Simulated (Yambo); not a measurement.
**NaNO3: lowest vertical excitons**

```
CELL_PARAMETERS angstrom
      2.52433     1.45742     5.43652
     -2.52433     1.45742     5.43652
      0.00000    -2.91485     5.43652
ATOMIC_POSITIONS crystal
  N  0.25000 0.25000 0.25000
  N  0.75000 0.75000 0.75000
  O  0.25000 0.00070 0.49930
  O  0.75000 0.99930 0.50070
  O  0.49930 0.25000 0.00070
  O  0.50070 0.75000 0.99930
  O  0.00070 0.49930 0.25000
  O  0.99930 0.50070 0.75000
  Na 0.00000 0.00000 0.00000
  Na 0.50000 0.50000 0.50000
```

The geometry is that of Materials Project entry mp-4531, symmetrised and not relaxed again.

BSE in Yambo on norm-conserving LDA (Quantum ESPRESSO, 88 Ry, no spin-orbit coupling) bands: 4×4×4 mesh, 14 valence and 8 conduction bands, static screening with 75 bands and a 3 Ry block, scissor 4.31 eV, Tamm-Dancoff; field along x.

```csv
state,energy (eV),states within 2 meV,relative strength,class,main transitions
1,3.07,1,< 0.01,dark,several band pairs
2,3.09,1,< 0.01,dark,several band pairs
3,4.99,2,0.79,weak,several band pairs
4,5.02,2,< 0.01,dark,several band pairs
5,6.27,1,< 0.01,dark,VB → CB (73 %)
6,6.28,2,< 0.01,dark,VB → CB (73 %)
```

These are vertical excitations (zero momentum); the indirect quasiparticle gap, about 7.18 eV, is smaller than the direct one (7.54 eV on the GW mesh). The direct quasiparticle gap on this mesh is 7.54 eV; counted from there, state 1 is bound by 4.47 eV. On a 2×2×2 mesh the same difference is 4.40 eV.

Spin singlets only. Strengths are relative to the strongest of the lowest states of this run; strong means a line over 3 % of the spectrum's maximum, dark under 0.03 %. Absolute energies carry the error of the G0W0 scissor, whose convergence isn't established; the long-wavelength screening was taken along (1,1,1) although the crystal is anisotropic.
